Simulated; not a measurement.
Data:

GaN:
Space group Fm-3m (No. 225); a = 4.220 Å, b = 4.220 Å, c = 4.220 Å, α = 90.00°, β = 90.00°, γ = 90.00°

```csv
atom,site,symmetry,x,y,z
Ga,4a,m-3m,0.0000,0.0000,0.0000
N,4b,m-3m,0.5000,0.5000,0.5000
```
(The calculation used a cell of 2 atoms; values per cell refer to that cell.)

This is the PBEsol-relaxed structure.

Q: All from DFT-PBEsol with PAW potentials, unless another level is named. Estimate the smallest direct gap on the standard path.

A: 2.80 eV.

Q: Next, the hole effective mass?

A: 0.28, 1.1, 4.3 mₑ (principal values).

Q: And the electron effective mass?

A: 0.18, 0.18, 0.47 mₑ (principal values).

Q: And the weight of the valence-edge state by species (Voronoi cells)?

A: N 90 %, Ga 10 %.

Q: What about the weight of the conduction-edge state by species (Voronoi cells)?

A: Ga 73 %, N 27 %.

Q: And the valence-band maximum?

A: on the K–Γ line, 53 % of the way from K.

This is a known high-pressure phase of the composition, computed here at zero pressure and temperature. The PBEsol relaxation kept the symmetry of its start; phonons on a q-mesh show no instability. Spin–orbit coupling is left out wherever it is not named.

Potentials: the later of the program's two PAW sets.
